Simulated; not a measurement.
**Is this Hf3Ta2F stable against decomposition?**

Theory: DFT PBE, scalar-relativistic, plane waves, PAW. Settings: cutoff 420 eV, Γ-centred meshes spaced at most about 0.3 Å⁻¹, and about 0.25 Å⁻¹ or finer for metals (2π included), Gaussian smearing. No spin polarisation.

Energies over the elements count from the elements' standard structures at the same level (F₂ as a molecule), with no fitted energy shifts.

These are static total energies at zero pressure. These runs have no spin–orbit coupling, which can matter for Hf and Ta. A magnetic state wasn't ruled out in cells without spin, among them Hf3Ta2F R-3m.

The competitors are the elements and 5 reference phases of this chemical system (from databases or known types: Hf3Ta, HfF4, HfTa, TaF3, TaF5), relaxed at the same level; other known phases may be missing.

The candidate was reached from: Tb2FeCo3 type (R-3m).

```cif
data_structure
_symmetry_space_group_name_H-M 'R-3m:H'
_symmetry_Int_Tables_number 166
_cell_length_a 6.2151
_cell_length_b 6.2151
_cell_length_c 10.1742
_cell_angle_alpha 90.000
_cell_angle_beta 90.000
_cell_angle_gamma 120.000
_cell_volume 340.35
loop_
_atom_site_label
_atom_site_type_symbol
_atom_site_symmetry_multiplicity
_atom_site_Wyckoff_symbol
_atom_site_fract_x
_atom_site_fract_y
_atom_site_fract_z
_atom_site_occupancy
Hf1 Hf 9 d 0.83333 0.16667 0.16667 1
Ta1 Ta 6 c 0.33333 0.66667 0.28618 1
F1 F 3 a 0.00000 0.00000 0.00000 1
```

Question: Where does it stand against these competitors?

Answer: Not stable. Its formation energy is -0.201 eV/atom. The lowest competing mixture at this composition is this:

```json
{"phase": "Hf", "space group": "-", "source": "element", "share of atoms": "0.4583", "ΔE_f (eV/atom)": "-0.0012"}
{"phase": "Ta", "space group": "-", "source": "element", "share of atoms": "0.3333", "ΔE_f (eV/atom)": "-0.0011"}
{"phase": "HfF4", "space group": "C2/c (No. 15)", "source": "Materials Project", "share of atoms": "0.2083", "ΔE_f (eV/atom)": "-3.710"}
```

The lowest database cells of Hf (-0.0012) and Ta (-0.0011) lie slightly below the reference, hence the non-zero entries.

The mixture lies at -0.774 eV/atom, and the candidate lies 0.57 eV/atom above it. The candidate matches no cell in the subsets of the Crystallography Open Database and the Materials Project at hand. The margin is far too high for a likely synthesis.
